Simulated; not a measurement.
A starting guess for SiAs:

```xyz
12
Lattice="8.4951 1.9028 0.0000 -8.4951 1.9028 0.0000 -2.7923 0.0000 9.6220" Properties=species:S:1:pos:R:3 pbc="T T T"
Si    -0.3492     1.9028     8.8717
Si    -2.4431     1.9028     0.7503
Si     1.9005     1.9028     7.6163
Si    -4.6928     1.9028     2.0057
Si    -8.9814     1.9028     5.7208
Si     6.1891     1.9028     3.9012
As   -10.0987     1.9028     7.9483
As     7.3064     1.9028     1.6737
As    -5.0739     1.9028     7.9277
As     2.2816     1.9028     1.6943
As     1.0335     1.9028     5.3290
As    -3.8258     1.9028     4.2930
```

Question: What pressure and largest force component does r²SCAN+D4 (plane waves, PAW) find here?

Answer: -7.0 GPa and 0.87 eV/Å.

Question: Cell and atoms are relaxed under the start's symmetry. What changes?

Answer: The volume shrinks by 11.5 % and the energy changes by -97 meV/atom; space group C2/m. Structure at the end of this first relaxation, on a coarse k-mesh:
```xyz
12
Lattice="8.1565 1.8342 -0.0907 -8.1565 1.8342 0.0907 -2.7837 0.0000 9.2340" Properties=species:S:1:pos:R:3 pbc="T T T"
Si    -0.3841     1.8342     8.4215
Si    -2.3996     1.8342     0.8125
Si     1.6527     1.8342     7.2878
Si    -4.4364     1.8342     1.9462
Si    -8.7157     1.8342     5.5276
Si     5.9320     1.8342     3.7064
As    -9.8035     1.8342     7.6709
As     7.0198     1.8342     1.5631
As    -5.0248     1.8342     7.6811
As     2.2411     1.8342     1.5528
As     0.9170     1.8342     5.0324
As    -3.7007     1.8342     4.2015
```

The start was built by putting Si and As on the sites of the GeP structure type, the layered monoclinic type in which SiAs is known to crystallise. The cell was relaxed with r²SCAN+D4 under the symmetry of its start; whether a distortion lowers the energy is not shown.

Potentials: the later of the program's two PAW sets.
